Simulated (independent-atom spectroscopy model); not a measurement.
# Li₄CoNi₃P₄O₁₆: electron backscattering and penetration

Material: Li₄CoNi₃P₄O₁₆, density 3.739 g/cm³ (from a DFT-relaxed cell). Monte Carlo simulation with 6000 electron tracks, free-atom Dirac elastic cross sections and the Joy-Luo stopping power; no straggling, secondaries or channelling.

Input settings:

```yaml
task: "sem"
elements: ["Li", "Co", "Ni", "P", "O"]
counts: [4, 1, 3, 4, 16]
density: 3.739   # g/cm^3
beam_energy: [5, 15, 50]   # keV
tilt: 70   # deg
```

Beam tilt 70° from the normal.

| beam (keV) | backscatter coefficient | mean exit energy / beam energy | depth holding 99 % of tracks (nm) | median deposition depth (nm) | radius holding 90 % of exits (nm) |
| --- | --- | --- | --- | --- | --- |
| 5 | 0.49 | 0.74 | 190 | 43 | 140 |
| 15 | 0.49 | 0.77 | 1200 | 300 | 880 |
| 50 | 0.50 | 0.77 | 9600 | 2400 | 7000 |

Run: 1.4 s of CPU time on 1 thread of Intel(R) Xeon(R) Processor @ 2.60GHz (shared host), peak memory 0.87 GiB.
